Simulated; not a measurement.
Data sheet: InSb (DFT)

InSb:
```yaml
crystal:
  lattice:
    - [4.23368, 0.00000, 0.00000]
    - [-2.11684, 3.66647, 0.00000]
    - [0.00000, 0.00000, 7.34487]
  atoms:
    - { symbol: In, position: [0.00000, 0.00000, 0.00000] }
    - { symbol: In, position: [0.00000, 0.00000, 0.50000] }
    - { symbol: Sb, position: [0.33333, 0.66667, 0.25000] }
    - { symbol: Sb, position: [0.66667, 0.33333, 0.75000] }
```

Space group P6_3/mmc (No. 194), NiAs type; conventional cell a = 4.2337 Å, b = 4.2337 Å, c = 7.3449 Å, α = 90.00°, β = 90.00°, γ = 120.00°.

Method: DFT-r²SCAN with PAW potentials. Geometry: relaxed at this level of theory. Other levels are named where they apply.

**Cell and energy**

```yaml
volume_per_atom: 28.50 Å³
density: 6.89 g/cm³
Formation energy from the elements (no fitted shifts): -0.018 eV/atom
```

**Electronic structure**

```yaml
electronic_character: metallic (no gap)
Density of states at the Fermi level: 0.48 states/eV per atom (mean over ±0.08 eV)
Gap with spin–orbit coupling: none (metallic)
```

**Mechanics**

```yaml
Bulk modulus (Birch–Murnaghan fit): 528 kbar
Pressure derivative B′: 4.8
Elastic constants (relaxed ions, GPa): C11 = 67.7, C12 = 43.5, C13 = 42.3, C33 = 88.9, C44 = 22.3
mechanical_stability: stable (all eigenvalues of C positive)
hill_bulk_and_shear_moduli: 53.0 and 17.0 GPa
Young's modulus: 46.2 GPa
Poisson's ratio: 0.35
debye_temperature_from_the_elastic_constants: 172 K
```

**Charges**

```yaml
bader_charges: In +0.49, Sb -0.49 e
```

The start of the workflow was typed in or built on a structure type; neither database checked (COD, Materials Project) lists it. It is not the phase usual at ambient conditions (space group No. 216). The cell was relaxed with r²SCAN under the symmetry of its start; its stability against distortions is not shown here. As this level gives no gap, shear constants depend on the k-mesh and smearing (Fermi–Dirac, 0.1 eV here). The references are the lowest solids computed at this level, not always the standard phases. Spin–orbit coupling is left out wherever it is not named.

Potentials: the later of the program's two PAW sets.
